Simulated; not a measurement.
Input:

Input:
```yaml
crystal:
  lattice:
    - [2.6876278939, 0.0, 0.0]
    - [0.0, 2.6876278939, 0.0]
    - [0.0, 0.0, 4.0754836711]
  atoms:
    - { symbol: Pd, position: [0.0, 0.0, 0.0] }
    - { symbol: Mo, position: [0.5, 0.5, 0.5] }
kpoints:
  mp_grid: { grid: [15, 15, 10] }
basis: { xc_grid: 2 }
hamiltonian:
  xc: pbesol
  pseudopotentials: { kind: paw }
scf:
  occupations: { method: gaussian, width: 0.1 }
relax:
  f_tol: 0.002
  max_steps: 60
  cell: { stress_tol: 0.015 }
output: { eigenvalues: true }
```

Output (shortened):

```
Pseudopotential: Pd, paw, valence charge 18
Pseudopotential: Mo, paw, valence charge 14
Functional definition: PBEsol
Crystal: 2 atoms, lattice volume = 29.439 Å³
Basis set: ecut = 420 eV, 585 PW (Γ), exchange–correlation on 36×36×60 points (8 copies of the dense FFT grid, shifted against one another)
Bands: 20, of which v1, the nominal top of the filled ones, is band 16 counted from 1 (15 counted from 0)
Symmetry: 16 space group operations
Space group: P4/mmm (ITA 123), of the structure as read, at distance tolerance 3.1e-5 Å
k-points: 216 of 2250
SCF 1 converged in 6 iterations: F = -11804.144452 eV  dr2 = 5.26e-9
relax step   1: F+E_penalty+E_count = -11804.14445181 eV  Δ(F+E_penalty+E_count) = +0.000e0 eV  max|allowed force component| = 0.0 eV/Å  Δτ_max = 0.0000 Å  P = -0.294 GPa  Ω = 29.439 Å³  (6 SCF iters, dr2 threshold 1.00e-7 eV, accepted)
Crystal: 2 atoms, lattice volume = 29.376 Å³
SCF 2 converged in 6 iterations: F = -11804.144698 eV  dr2 = 4.74e-11
relax step   2: F+E_penalty+E_count = -11804.14469773 eV  Δ(F+E_penalty+E_count) = -2.459e-4 eV  max|allowed force component| = 0.0 eV/Å  Δτ_max = 0.0000 Å  P = +0.270 GPa  Ω = 29.376 Å³  energy of the carried Pulay correction = +1.114e-5 eV  (6 SCF iters, …
Crystal: 2 atoms, lattice volume = 29.416 Å³
SCF 3 converged in 6 iterations: F = -11804.144764 eV  dr2 = 1.63e-11
relax step   3: F+E_penalty+E_count = -11804.14476404 eV  Δ(F+E_penalty+E_count) = -6.632e-5 eV  max|allowed force component| = 0.0 eV/Å  Δτ_max = 0.0000 Å  P = -0.089 GPa  Ω = 29.416 Å³  energy of the carried Pulay correction = +2.202e-6 eV  (6 SCF iters, …
Crystal: 2 atoms, lattice volume = 29.402 Å³
SCF 4 converged in 6 iterations: F = -11804.144770 eV  dr2 = 6.45e-13
relax step   4: F+E_penalty+E_count = -11804.14477027 eV  Δ(F+E_penalty+E_count) = -6.225e-6 eV  max|allowed force component| = 0.0 eV/Å  Δτ_max = 0.0000 Å  P = +0.033 GPa  Ω = 29.402 Å³  energy of the carried Pulay correction = +6.031e-6 eV  (6 SCF iters, …
Crystal: 2 atoms, lattice volume = 29.406 Å³
SCF 5 converged in 6 iterations: F = -11804.144770 eV  dr2 = 6.03e-14
relax step   5: F+E_penalty+E_count = -11804.14476996 eV  Δ(F+E_penalty+E_count) = +3.075e-7 eV  max|allowed force component| = 0.0 eV/Å  Δτ_max = 0.0000 Å  P =  0.000 GPa  Ω = 29.406 Å³  energy of the carried Pulay correction = +4.925e-6 eV  (6 SCF iters, …
Crystal: 2 atoms, lattice volume = 29.406 Å³
SCF 6 converged in 8 iterations: F = -11804.144766 eV  dr2 = 4.97e-18
relax step   6: F+E_penalty+E_count = -11804.14476562 eV  Δ(F+E_penalty+E_count) = +4.341e-6 eV  max|allowed force component| = 0.0 eV/Å  Δτ_max = 0.0000 Å  P = +0.000 GPa  Ω = 29.406 Å³  stress off target by 4.19e-4 GPa  SCF on the basis re-selected at this …
SCF converged after 8 iterations
Stability not checked: this state was not tested for a lower state beside it, because too few of the mixer's solves of this state at the end of the SCF gave a …
Free energy (F): -11804.144766 eV
Harris-Foulkes:  -11804.144766 eV  (|F-HF|=0.00e0)
Internal energy: -11804.136064 eV  (E = F + TS)
E sigma→0 (E₀):  -11804.140415 eV
Entropy (-TS):   -0.008702 eV (-4.351 meV/atom)
Fermi energy:    21.569067 eV
--- Per-component energies (eV) ---
  E_band       = -173.206749
  E_kinetic    = 954.892531
  E_local      = -2556.861458  (includes V_loc(G=0)·N_el)
  E_nonlocal   = 362.156114
  E_hartree    = 990.528981
  E_xc         = -351.163008
  E_vxc        = -441.088318  (∫ρ·V_xc dr)
  E_paw        = -6827.620419  (= ΣΔE_a)
  E_vpaw       = -473.363831  (= ΣTr[D̂ρ^β])
  E_aug_tail   = 0.000252  (compensation charges beyond the density's cutoff)
  E_ewald      = -4376.580880
  E_core_change = 0.511823  (= ΣΔE_core)
  E_smearing   = -0.008702  (= −TS)
  E_closure    =  0.000000  (closes the sum)
  Σ components = -11804.144766   (vs F -11804.144766, Δ=0.00e0)
--- Forces (eV/Å), atoms counted from 1 ---
  atom   1  Pd     0.00000000     0.00000000     0.00000000
  atom   2  Mo     0.00000000     0.00000000     0.00000000
  max |Σ_I F_I| component: 0.0 eV/Å
--- Stress (GPa, compression-positive) ---
        0.000419       0.000000       0.000000
        0.000000       0.000419       0.000000
        0.000000       0.000000      -0.000341
  P = ⅓ Tr σ = 0.0002 GPa (0.002 kbar)
--- Band table (eV; the first three rows and the last of 216) ---
  k-point 0: bands = ["-63.5554", "-39.6269", "-29.3795", "-29.0970", "-29.0970", "-13.7275", "-13.1142", "-13.1142", "13.6848", "15.2957", "15.7137", "18.4919", "18.4919", "18.6182", "20.0614", "20.4895", "23.6726", "24.1163", "24.1163", "24.8002"]
  k-point 1: bands = ["-63.5554", "-39.6271", "-29.3788", "-29.0970", "-29.0970", "-13.7311", "-13.1145", "-13.1145", "13.8077", "15.3559", "15.7517", "18.5359", "18.5359", "18.5530", "20.0665", "20.3596", "23.2970", "23.9818", "23.9818", "24.7891"]
  k-point 2: bands = ["-63.5554", "-39.6276", "-29.3769", "-29.0969", "-29.0969", "-13.7407", "-13.1151", "-13.1151", "14.1628", "15.5249", "15.8593", "18.3750", "18.6583", "18.6583", "19.9815", "20.0800", "22.4138", "23.6363", "23.6363", "24.7599"]
  k-point 215: bands = ["-63.5046", "-39.3568", "-29.3502", "-29.3499", "-29.3201", "-14.0711", "-14.0703", "-13.4989", "16.1152", "16.8205", "17.1822", "17.1997", "18.5880", "18.8208", "19.1265", "21.1865", "22.6264", "26.4760", "30.0366", "30.8487"]
--- Relaxed structure (5 steps of the walk, 5 accepted, 1 SCFs on fresh bases) ---
  F+E_penalty+E_count = -11804.14476562 eV   max|allowed force component| = 0.0 eV/Å   (the final SCF, on the basis selected at the relaxed cell)
  cell:  # Å, volume = 29.4060 Å³
    - [2.6826633915464257, 0.0, 0.0]
    - [0.0, 2.6826633915464257, 0.0]
    - [0.0, 0.0, 4.08604891080586]
  atoms:
    - { symbol: Pd, position: [0.0, 0.0, 0.0] }
    - { symbol: Mo, position: [0.49999999999999994, 0.49999999999999994, 0.5] }
```

Cost: around 40 core-seconds (rough) on shared cores.

The start of the workflow was typed in or built on a structure type; neither database checked (COD, Materials Project) lists it. Whether it is the stable phase at ambient conditions was not checked. The PBEsol relaxation kept the symmetry of its start; its stability against distortions is not shown here. The run is not spin-polarised. Spin–orbit coupling is left out wherever it is not named.

Potentials: the later of the program's two PAW sets.

The program is a plane-wave DFT code.
